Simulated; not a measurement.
A run. Input:

Input:
```yaml
crystal:
  lattice:
    - [2.85552, 0.0, 0.0]
    - [0.0, 2.85552, 0.0]
    - [0.0, 0.0, 3.742771]
  atoms:
    - { symbol: Al, position: [0.5, 0.5, 0.5] }
    - { symbol: Ti, position: [0.0, 0.0, 0.0] }
kpoints:
  mp_grid: { grid: [12, 12, 9] }
basis: { xc_grid: 2 }
hamiltonian:
  xc: pbe
  pseudopotentials: { kind: paw }
scf:
  occupations: { method: gaussian, width: 0.1 }
relax:
  f_tol: 0.02
  max_steps: 150
  cell: {}
output: { eigenvalues: true }
```

Output (shortened):

```
Pseudopotential: Al, paw, valence charge 3
Pseudopotential: Ti, paw, valence charge 12
Functional definition: PBE
Crystal: 2 atoms, lattice volume = 30.519 Å³
Basis set: ecut = 420 eV, 609 PW (Γ), exchange–correlation on 40×40×54 points (8 copies of the dense FFT grid, shifted against one another)
Bands: 12, of which v1, the nominal top of the filled ones, is band 8 counted from 1 (7 counted from 0)
Symmetry: 16 space group operations
Space group: P4/mmm (ITA 123), of the structure as read, at distance tolerance 3.1e-5 Å
k-points: 140 of 1296
SCF 1 converged in 6 iterations: F = -3037.901471 eV  dr2 = 8.81e-10
relax step   1: F+E_penalty+E_count = -3037.90147101 eV  Δ(F+E_penalty+E_count) = +0.000e0 eV  max|allowed force component| = 0.0 eV/Å  Δτ_max = 0.0000 Å  P = +7.666 GPa  Ω = 30.519 Å³  (6 SCF iters, dr2 threshold 1.00e-7 eV, accepted)
Crystal: 2 atoms, lattice volume = 32.656 Å³
Basis set: ecut = 420 eV, 633 PW (Γ), exchange–correlation on 40×40×54 points (8 copies of the dense FFT grid, shifted against one another)
SCF 2 converged in 6 iterations: F = -3037.969137 eV  dr2 = 6.09e-11
relax step   2: F+E_penalty+E_count = -3037.96913669 eV  Δ(F+E_penalty+E_count) = -6.767e-2 eV  max|allowed force component| = 0.0 eV/Å  Δτ_max = 0.0000 Å  P = -0.823 GPa  Ω = 32.656 Å³  energy of the carried Pulay correction = -5.664e-4 eV  (6 SCF iters, dr2 …
Crystal: 2 atoms, lattice volume = 32.497 Å³
Basis set: ecut = 420 eV, 657 PW (Γ), exchange–correlation on 40×40×54 points (8 copies of the dense FFT grid, shifted against one another)
SCF 3 converged in 6 iterations: F = -3037.983235 eV  dr2 = 1.72e-11
relax step   3: F+E_penalty+E_count = -3037.98323466 eV  Δ(F+E_penalty+E_count) = -1.410e-2 eV  max|allowed force component| = 0.0 eV/Å  Δτ_max = 0.0000 Å  P = -0.201 GPa  Ω = 32.497 Å³  energy of the carried Pulay correction = -5.219e-4 eV  (6 SCF iters, dr2 …
Crystal: 2 atoms, lattice volume = 32.430 Å³
Basis set: ecut = 420 eV, 649 PW (Γ), exchange–correlation on 40×40×54 points (8 copies of the dense FFT grid, shifted against one another)
SCF 4 converged in 6 iterations: F = -3037.984432 eV  dr2 = 5.46e-12
relax step   4: F+E_penalty+E_count = -3037.98443170 eV  Δ(F+E_penalty+E_count) = -1.197e-3 eV  max|allowed force component| = 0.0 eV/Å  Δτ_max = 0.0000 Å  P = +0.016 GPa  Ω = 32.430 Å³  energy of the carried Pulay correction = -5.025e-4 eV  (6 SCF iters, dr2 …
Crystal: 2 atoms, lattice volume = 32.433 Å³
SCF 5 converged in 6 iterations: F = -3037.984618 eV  dr2 = 3.26e-13
relax step   5: F+E_penalty+E_count = -3037.98461795 eV  Δ(F+E_penalty+E_count) = -1.862e-4 eV  max|allowed force component| = 0.0 eV/Å  Δτ_max = 0.0000 Å  P = +0.016 GPa  Ω = 32.433 Å³  energy of the carried Pulay correction = -5.037e-4 eV  (6 SCF iters, dr2 …
Crystal: 2 atoms, lattice volume = 32.433 Å³
Basis set: ecut = 420 eV, 649 PW (Γ), exchange–correlation on 40×40×60 points (8 copies of the dense FFT grid, shifted against one another)
SCF 6 converged in 6 iterations: F = -3037.986311 eV  dr2 = 4.43e-13
relax step   6: F+E_penalty+E_count = -3037.98631142 eV  Δ(F+E_penalty+E_count) = -1.693e-3 eV  max|allowed force component| = 0.0 eV/Å  Δτ_max = 0.0000 Å  P = +0.114 GPa  Ω = 32.433 Å³  stress off target by 2.27e-1 GPa  SCF on the basis re-selected at this …
Crystal: 2 atoms, lattice volume = 32.478 Å³
SCF 7 converged in 6 iterations: F = -3037.986329 eV  dr2 = 1.37e-12
relax step   7: F+E_penalty+E_count = -3037.98632859 eV  Δ(F+E_penalty+E_count) = -1.717e-5 eV  max|allowed force component| = 0.0 eV/Å  Δτ_max = 0.0000 Å  P = -0.044 GPa  Ω = 32.478 Å³  energy of the carried Pulay correction = -1.262e-5 eV  (6 SCF iters, dr2 …
Crystal: 2 atoms, lattice volume = 32.478 Å³
SCF 8 converged in 8 iterations: F = -3037.986339 eV  dr2 = 6.98e-17
relax step   8: F+E_penalty+E_count = -3037.98633875 eV  Δ(F+E_penalty+E_count) = -1.016e-5 eV  max|allowed force component| = 0.0 eV/Å  Δτ_max = 0.0000 Å  P = -0.044 GPa  Ω = 32.478 Å³  stress off target by 4.52e-2 GPa  SCF on the basis re-selected at this …
SCF converged after 8 iterations
Stability not checked: this state was not tested for a lower state beside it, because too few of the mixer's solves of this state at the end of the SCF gave a …
Free energy (F): -3037.986339 eV
Harris-Foulkes:  -3037.986339 eV  (|F-HF|=0.00e0)
Internal energy: -3037.977454 eV  (E = F + TS)
E sigma→0 (E₀):  -3037.981896 eV
Entropy (-TS):   -0.008885 eV (-4.443 meV/atom)
Fermi energy:    10.950317 eV
--- Per-component energies (eV) ---
  E_band       = -165.007380
  E_kinetic    = 296.407376
  E_local      = -1076.725867  (includes V_loc(G=0)·N_el)
  E_nonlocal   = 19.094439
  E_hartree    = 461.531923
  E_xc         = -137.732351
  E_vxc        = -151.604069  (∫ρ·V_xc dr)
  E_paw        = -1515.531296  (= ΣΔE_a)
  E_vpaw       = -175.243232  (= ΣTr[D̂ρ^β])
  E_aug_tail   = 0.000127  (compensation charges beyond the density's cutoff)
  E_ewald      = -1085.021805
  E_smearing   = -0.008885  (= −TS)
  E_closure    =  0.000000  (closes the sum)
  Σ components = -3037.986339   (vs F -3037.986339, Δ=0.00e0)
--- Forces (eV/Å), atoms counted from 1 ---
  atom   1  Al     0.00000000     0.00000000     0.00000000
  atom   2  Ti     0.00000000     0.00000000     0.00000000
  max |Σ_I F_I| component: 0.0 eV/Å
--- Stress (GPa, compression-positive) ---
       -0.045167       0.000000       0.000000
        0.000000      -0.045167       0.000000
        0.000000       0.000000      -0.043157
  P = ⅓ Tr σ = -0.0445 GPa (-0.445 kbar)
--- Band table (eV; the first three rows and the last of 140) ---
  k-point 0: bands = ["-45.6425", "-22.0435", "-21.6088", "-21.6088", "1.9403", "9.1064", "10.1175", "10.6232", "13.1135", "13.1135", "14.2525", "17.1451"]
  k-point 1: bands = ["-45.6424", "-22.0455", "-21.6087", "-21.6087", "2.0534", "8.6060", "10.1366", "10.8672", "13.0675", "13.0675", "14.2541", "17.5198"]
  k-point 2: bands = ["-45.6422", "-22.0506", "-21.6085", "-21.6085", "2.3796", "7.6200", "10.1858", "11.2124", "12.9568", "12.9568", "14.2582", "18.4606"]
  k-point 139: bands = ["-45.5291", "-22.0119", "-22.0119", "-21.9439", "8.4286", "8.7289", "8.7289", "12.7666", "12.7795", "14.0266", "14.7772", "14.7772"]
--- Relaxed structure (6 steps of the walk, 6 accepted, 2 SCFs on fresh bases) ---
  F+E_penalty+E_count = -3037.98633875 eV   max|allowed force component| = 0.0 eV/Å   (the final SCF, on the basis selected at the relaxed cell)
  cell:  # Å, volume = 32.4778 Å³
    - [2.826476232796405, 0.0, 0.0]
    - [0.0, 2.826476232796405, 0.0]
    - [0.0, 0.0, 4.0653301603778305]
  atoms:
    - { symbol: Al, position: [0.49999999999999994, 0.49999999999999994, 0.5] }
    - { symbol: Ti, position: [0.0, 0.0, 0.0] }
```

Cost: about 22 core-seconds (a rough figure) on shared cores.

The cell was relaxed with PBE under the symmetry of its start. No spin polarisation was allowed.

Potentials: the later of the program's two PAW sets.

The program is a plane-wave DFT code.
